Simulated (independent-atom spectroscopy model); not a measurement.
Ion backscattering of SmScO₃

Material: SmScO₃, density 6.339 g/cm³ (from a DFT-relaxed cell). Calculated for a thin film: kinematic factor at the mean atomic weight, Rutherford cross section in the laboratory frame with L'Ecuyer screening, area = atoms × cross section. Energy loss, isotope splitting and nuclear resonances are left out, resolution is ideal, and atoms about as light as the ion give no peak.

Conditions: 2 MeV ⁴He ions, scattering angle 120°.

```csv
energy (keV),assignment,relative intensity,kinematic factor,cross section (b/sr)
927,O,4.7,0.4635,0.137
1530,Sc,11.5,0.7650,1.00
1846,Sm,100.0,0.9232,8.74
```
